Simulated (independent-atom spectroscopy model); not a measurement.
CeMg₂: photoelectron survey

Material: CeMg₂, density 3.908 g/cm³ (from a DFT-relaxed cell). Peak areas are calculated for a homogeneous solid (computed cross sections, dipole angular factors, TPP-2M paths, tabulated binding energies of the elements, no chemical shifts). The TPP-2M gap parameter is set to 0, which shortens the paths if the solid is an insulator. Listed are full shells bound by more than 14 eV, with kinetic energy above 150 eV and area above 1 % of the strongest (a doublet is listed only if both partners pass the cuts on binding and kinetic energy, and then whole if its stronger partner passes 1 %); Auger lines and the 2s levels of N, O and F are left out, and shallow levels are bands in real solids.

Conditions: photon energy 1486.7 eV, 54.7° between source and analyser.

Peaks as binding energy (eV) (assignment, relative intensity): 17.0 (Ce 5p3/2, 3.2), 19.8 (Ce 5p1/2, 1.6), 37.8 (Ce 5s, 1.6), 49.3 (Mg 2p, 4.3), 88.6 (Mg 2s, 7.4), 109.0 (Ce 4d, 44.2), 206.5 (Ce 4p3/2, 18.1), 223.2 (Ce 4p1/2, 8.6), 291.0 (Ce 4s, 7.0), 883.8 (Ce 3d5/2, 100.0), 902.4 (Ce 3d3/2, 67.6), 1187.0 (Ce 3p3/2, 26.3), 1274.0 (Ce 3p1/2, 9.5), 1303.0 (Mg 1s, 34.9).

**Question.** How do the shares of the listed intensity compare with the atomic fractions?

**Answer.** Ce: 86.1 % of the intensity, 33.3 % of the atoms; Mg: 13.9 % of the intensity, 66.7 % of the atoms. Subshell cross sections and mean free paths differ from peak to peak.
